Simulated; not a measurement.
K$_{2}$Te (anti-fluorite, Fm-3m) at seven volumes, plane-wave PAW PBEsol, scaled uniformly. One row is withheld.

```
V (Å³/atom)  P (GPa)  gap on the k-mesh (eV)
-----------  -------  ----------------------
40.185          1.66                    2.37
41.509          1.01                    2.30
42.834          0.46                    2.23
44.159          0.00                    2.16
45.484         -0.39                    2.10
46.808             ?                       ?
48.133         -1.01                    1.98
```

Task: Fit the shown pressures and predict the withheld one.

Result: Third-order Birch–Murnaghan: P = (3/2)B₀(x^(7/2) − x^(5/2))[1 + (3/4)(B′ − 4)(x − 1)] with x = (V₀/V)^(2/3). Least squares on the six rows gives V₀ = 44.157 Å³/atom, B₀ = 14.21 GPa, B′ = 4.53. At V = 46.808, x = 0.9619 and P = -0.73 GPa. The run itself gave -0.73 GPa.

Task: Do the same for the gap.

Result: A parabola in y = ln(V/V₀) gives E_g = 2.16 + (-2.2)y + (0)y² eV; at y = 0.0583 the fit, with its coefficients unrounded, gives 2.04 eV. The run gave 2.04 eV.

The workflow started from a Materials Project entry (that database holds measured and hypothetical structures alike); the Crystallography Open Database files this formula in space group No. 225, but the cells were not matched. Whether it is the stable phase at ambient conditions was not checked. Symmetry was held in the PBEsol relaxation; its stability against distortions is not shown here. Scalar-relativistic: spin–orbit coupling is off unless named, which matters more the heavier the elements.

Potentials: the later of the program's two PAW sets.
